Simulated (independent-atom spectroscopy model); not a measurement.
Model calculation of the refractive index n = 1 − δ + i β from Henke atomic scattering factors, independent atoms; the tables cover 30 eV to 30 keV.

The intended calculation: Sr₂NiClO₃, density 4.716 g/cm³, photon energy 1740 eV.

Problem. This was typed. What does the program do?

```yaml
formula: Sr2NiClO3
density: 4.716   # g/cm3
photon_energy: 1.74   # eV
```

Solution. It refuses the input: photon energy outside the tables. The energy was typed in keV where eV is read. The sound input gives δ = 2.503e-04 and β = 3.428e-05.
